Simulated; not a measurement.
With plane-wave PAW LDA, Ta$_{2}$Si in the tetragonal phase (I4/mcm; Ta on 8h, Si on 4a) relaxes to a = 6.091 Å, c = 5.011 Å. Against the elements it lies at -0.58 eV/atom, with no fitted shifts.

Electronic character: metallic (no gap).

The bulk modulus is 235 GPa. The highest mode at Γ lies at 54.6 meV.

The workflow started from a Materials Project entry (that database holds measured and hypothetical structures alike); the Crystallography Open Database copy checked does not list it. Whether it is the stable phase at ambient conditions was not checked. The cell was relaxed with LDA under the symmetry of its start; of distortions, only those at the zone centre were tested. No spin polarisation was allowed. The references are the lowest solids computed at this level, not always the standard phases. Scalar-relativistic: spin–orbit coupling is off unless named, which matters more the heavier the elements.

Potentials: the later of the program's two PAW sets.
